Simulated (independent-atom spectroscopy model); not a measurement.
## X-ray reflectivity of V / MgO

Calculated: specular X-ray reflectivity by Parratt recursion with Névot-Croce roughness and Henke factors; no beam divergence or background; θ is the grazing angle of incidence, not 2θ. Photon energy 17479.3 eV; layers from the top.

```
layer  density (g/cm³)  thickness (nm)  roughness of its top (nm)
    V             5.65            40.6                       0.21
  MgO             3.58       substrate                       0.28
```

```tsv
θ (°)	log₁₀ R
0.06	-0.01
0.07	-0.01
0.08	-0.01
0.09	-0.01
0.1	-0.02
0.11	-0.02
0.12	-0.03
0.13	-0.03
0.14	-0.05
0.15	-0.11
0.16	-0.83
0.17	-0.63
0.18	-1.30
0.19	-1.13
0.2	-1.15
0.21	-1.69
0.22	-1.69
0.23	-1.48
0.24	-1.70
0.25	-2.19
0.26	-2.00
0.27	-1.84
0.28	-2.02
0.29	-2.47
0.3	-2.39
0.31	-2.15
0.32	-2.22
0.33	-2.59
0.34	-2.79
0.35	-2.49
0.36	-2.42
0.37	-2.63
0.38	-3.03
0.39	-2.89
0.4	-2.66
0.41	-2.70
0.42	-3.01
0.43	-3.28
0.44	-3.01
0.45	-2.86
```

The reflectivity stays below one half from 0.16° on. Away from its ends the grid shows 8 minima deeper than 0.02 in log₁₀ R, and log₁₀ R is -2.9 at 0.45°.
